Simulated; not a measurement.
Input:

Input:
```yaml
crystal:
  lattice:
    - [3.335, -2.24, 0.0]
    - [3.335, 2.24, 0.0]
    - [0.0, 0.0, 8.72]
  atoms:
    - { symbol: Br, position: [0.635, 0.365, 0.39] }
    - { symbol: Br, position: [0.865, 0.135, 0.89] }
    - { symbol: Br, position: [0.135, 0.865, 0.11] }
    - { symbol: Br, position: [0.365, 0.635, 0.61] }
kpoints:
  mp_grid: { grid: [7, 7, 3] }
hamiltonian:
  xc: r2scan
  dispersion: d4
  pseudopotentials: { kind: paw }
scf:
  occupations: { method: gaussian, width: 0.05 }
relax:
  f_tol: 0.02
  max_steps: 150
  cell: {}
output: { eigenvalues: true }
```

Output (shortened):

```
Pseudopotential: Br, paw, valence charge 7
Functional definition: r2SCAN
Crystal: 4 atoms, lattice volume = 130.284 Å³
Basis set: ecut = 500 eV, 3319 PW (Γ), exchange–correlation on 120×120×256 points (64 copies of the dense FFT grid, shifted against one another)
Bands: 18, of which v1, the nominal top of the filled ones, is band 14 counted from 1 (13 counted from 0)
Symmetry: 8 space group operations
Space group: Cmce (ITA 64), of the structure as read, at distance tolerance 5.1e-5 Å
k-points: 32 of 147
SCF 1 converged in 6 iterations: F = -11171.713102 eV  dr2 = 3.76e-9
relax step   1: F+E_penalty+E_count = -11171.71310151 eV  Δ(F+E_penalty+E_count) = +0.000e0 eV  max|allowed force component| = 7.929e-1 eV/Å  Δτ_max = 0.0000 Å  P = +1.301 GPa  Ω = 130.284 Å³  (6 SCF iters, dr2 threshold 1.00e-7 eV, accepted)
Crystal: 4 atoms, lattice volume = 125.983 Å³
Basis set: ecut = 500 eV, 3219 PW (Γ), exchange–correlation on 120×120×256 points (64 copies of the dense FFT grid, shifted against one another)
SCF 2 converged in 6 iterations: F = -11171.787314 eV  dr2 = 1.13e-8
relax step   2: F+E_penalty+E_count = -11171.78731435 eV  Δ(F+E_penalty+E_count) = -7.421e-2 eV  max|allowed force component| = 1.597e-1 eV/Å  Δτ_max = 0.0569 Å  P = +0.518 GPa  Ω = 125.983 Å³  energy of the carried Pulay correction = +5.593e-4 eV  (6 SCF …
Crystal: 4 atoms, lattice volume = 126.414 Å³
Basis set: ecut = 500 eV, 3221 PW (Γ), exchange–correlation on 120×120×256 points (64 copies of the dense FFT grid, shifted against one another)
SCF 3 converged in 5 iterations: F = -11171.799324 eV  dr2 = 5.32e-8
relax step   3: F+E_penalty+E_count = -11171.79932448 eV  Δ(F+E_penalty+E_count) = -1.201e-2 eV  max|allowed force component| = 1.581e-2 eV/Å  Δτ_max = 0.0295 Å  P = -0.134 GPa  Ω = 126.414 Å³  energy of the carried Pulay correction = +5.024e-4 eV  (5 SCF …
Crystal: 4 atoms, lattice volume = 124.910 Å³
Basis set: ecut = 500 eV, 3161 PW (Γ), exchange–correlation on 120×120×256 points (64 copies of the dense FFT grid, shifted against one another)
SCF 4 converged in 5 iterations: F = -11171.803551 eV  dr2 = 2.64e-8
relax step   4: F+E_penalty+E_count = -11171.80355085 eV  Δ(F+E_penalty+E_count) = -4.226e-3 eV  max|allowed force component| = 2.454e-2 eV/Å  Δτ_max = 0.0089 Å  P = +0.039 GPa  Ω = 124.910 Å³  energy of the carried Pulay correction = +7.019e-4 eV  (5 SCF …
Crystal: 4 atoms, lattice volume = 125.115 Å³
Basis set: ecut = 500 eV, 3205 PW (Γ), exchange–correlation on 120×120×256 points (64 copies of the dense FFT grid, shifted against one another)
SCF 5 converged in 5 iterations: F = -11171.804585 eV  dr2 = 2.82e-8
relax step   5: F+E_penalty+E_count = -11171.80458450 eV  Δ(F+E_penalty+E_count) = -1.034e-3 eV  max|allowed force component| = 1.319e-2 eV/Å  Δτ_max = 0.0233 Å  P = +0.081 GPa  Ω = 125.115 Å³  energy of the carried Pulay correction = +6.746e-4 eV  (5 SCF …
Crystal: 4 atoms, lattice volume = 126.656 Å³
Basis set: ecut = 500 eV, 3253 PW (Γ), exchange–correlation on 120×120×256 points (64 copies of the dense FFT grid, shifted against one another)
SCF 6 converged in 5 iterations: F = -11171.805413 eV  dr2 = 9.23e-9
relax step   6: F+E_penalty+E_count = -11171.80541270 eV  Δ(F+E_penalty+E_count) = -8.282e-4 eV  max|allowed force component| = 7.433e-3 eV/Å  Δτ_max = 0.0078 Å  P = +0.008 GPa  Ω = 126.656 Å³  energy of the carried Pulay correction = +4.706e-4 eV  (5 SCF …
Crystal: 4 atoms, lattice volume = 126.436 Å³
Basis set: ecut = 500 eV, 3245 PW (Γ), exchange–correlation on 120×120×256 points (64 copies of the dense FFT grid, shifted against one another)
SCF 7 converged in 4 iterations: F = -11171.805527 eV  dr2 = 1.07e-8
relax step   7: F+E_penalty+E_count = -11171.80552731 eV  Δ(F+E_penalty+E_count) = -1.146e-4 eV  max|allowed force component| = 1.107e-3 eV/Å  Δτ_max = 0.0008 Å  P = -0.005 GPa  Ω = 126.436 Å³  energy of the carried Pulay correction = +4.995e-4 eV  (4 SCF …
Crystal: 4 atoms, lattice volume = 126.436 Å³
SCF 8 converged in 5 iterations: F = -11171.805136 eV  dr2 = 2.92e-12
relax step   8: F+E_penalty+E_count = -11171.80513627 eV  Δ(F+E_penalty+E_count) = +3.910e-4 eV  max|allowed force component| = 1.158e-3 eV/Å  Δτ_max = 0.0000 Å  P = -0.005 GPa  Ω = 126.436 Å³  stress off target by 1.42e-2 GPa  SCF on the basis re-selected at …
SCF converged after 5 iterations
Stability not checked: this state was not tested for a lower state beside it, because too few of the mixer's solves of this state at the end of the SCF gave a …
Free energy (F): -11171.805136 eV
Harris-Foulkes:  -11171.805136 eV  (|F-HF|=5.46e-12)
Internal energy: -11171.805136 eV  (E = F + TS)
E sigma→0 (E₀):  -11171.805136 eV
Fermi energy:    2.756151 eV
--- Per-component energies (eV) ---
  E_band       = -110.729028
  E_kinetic    = 528.650550
  E_local      = -885.362425  (includes V_loc(G=0)·N_el)
  E_nonlocal   = 279.704928
  E_hartree    = 218.786781
  E_xc         = -996.351758
  E_vxc        = -449.700154  (∫ρ·V_xc dr)
  E_paw        = -9082.401685  (= ΣΔE_a)
  E_vpaw       = -44.390726  (= ΣTr[D̂ρ^β])
  E_aug_tail   =  0.000000  (compensation charges beyond the density's cutoff)
  E_vtau       = 22.795235  (kinetic-family band-sum trace: ∫τ·v_τ [+ j·A + Jᵃ·Aᵃ] dr)
  E_ewald      = -1233.820435
  E_disp       = -0.378318  (pairwise vdW)
  E_core_change = -0.632775  (= ΣΔE_core)
  E_smearing   =  0.000000  (= −TS)
  E_closure    = 0.000000  (closes the sum)
  Σ components = -11171.805136   (vs F -11171.805136, Δ=0.00e0)
--- Forces (eV/Å), atoms counted from 1 ---
  atom   1  Br     0.00000000     0.00001222     0.00115833
  atom   2  Br     0.00000000    -0.00001222     0.00115833
  atom   3  Br     0.00000000     0.00001222    -0.00115833
  atom   4  Br     0.00000000    -0.00001222    -0.00115833
  max |Σ_I F_I| component: 1.39e-17 eV/Å
--- Stress (GPa, compression-positive) ---
       -0.002377       0.000000       0.000000
        0.000000      -0.014232       0.000000
        0.000000       0.000000       0.001744
  P = ⅓ Tr σ = -0.0050 GPa (-0.050 kbar)
--- Band table (eV; the first three rows and the last of 32) ---
  k-point 0: bands = ["-14.6295", "-14.0644", "-12.1361", "-11.0111", "-3.3969", "-1.8479", "-0.2824", "-0.0785", "0.0345", "0.3270", "0.6302", "1.3918", "1.5944", "1.9147", "3.6019", "4.6201", "8.5170", "9.1160"]
  k-point 1: bands = ["-14.5190", "-14.2465", "-11.8266", "-11.2755", "-3.0672", "-2.3335", "-0.0945", "0.0971", "0.2283", "0.2411", "0.5561", "1.1166", "1.6878", "1.8457", "3.7643", "4.2642", "8.8498", "9.2072"]
  k-point 2: bands = ["-14.5615", "-14.0442", "-12.0811", "-11.0730", "-3.3880", "-2.0403", "-0.6821", "-0.4577", "-0.0707", "0.1745", "0.9727", "1.4963", "1.5806", "1.7776", "3.6219", "4.5250", "9.0118", "9.5156"]
  k-point 31: bands = ["-14.2502", "-14.0331", "-11.6593", "-11.2466", "-2.9925", "-2.5292", "-1.7988", "-1.3892", "-0.7657", "-0.2799", "0.5823", "0.6168", "1.1688", "1.3085", "3.8575", "4.1985", "10.2665", "10.6628"]
--- Relaxed structure (7 steps of the walk, 7 accepted, 1 SCFs on fresh bases) ---
  F+E_penalty+E_count = -11171.80513627 eV   max|allowed force component| = 1.158e-3 eV/Å   (the final SCF, on the basis selected at the relaxed cell)
  cell:  # Å, volume = 126.4362 Å³
    - [3.452079790056908, -2.1052627262322434, 0.0]
    - [3.452079790056908, 2.1052627262322434, 0.0]
    - [0.0, 0.0, 8.698701405199056]
  atoms:
    - { symbol: Br, position: [0.642731135499904, 0.3572688645000959, 0.383660750501662] }
    - { symbol: Br, position: [0.8572688645000959, 0.14273113549990402, 0.8836607505016622] }
    - { symbol: Br, position: [0.14273113549990402, 0.8572688645000959, 0.1163392494983379] }
    - { symbol: Br, position: [0.3572688645000959, 0.642731135499904, 0.6163392494983378] }
```

Cost: roughly 120 core-seconds on shared cores.

The cell was relaxed with r²SCAN+D4 under the symmetry of its start. The substance is a gas or liquid at ambient conditions; this is its low-temperature solid. Spin–orbit coupling is left out wherever it is not named.

Potentials: the later of the program's two PAW sets.

The program is a plane-wave DFT code.
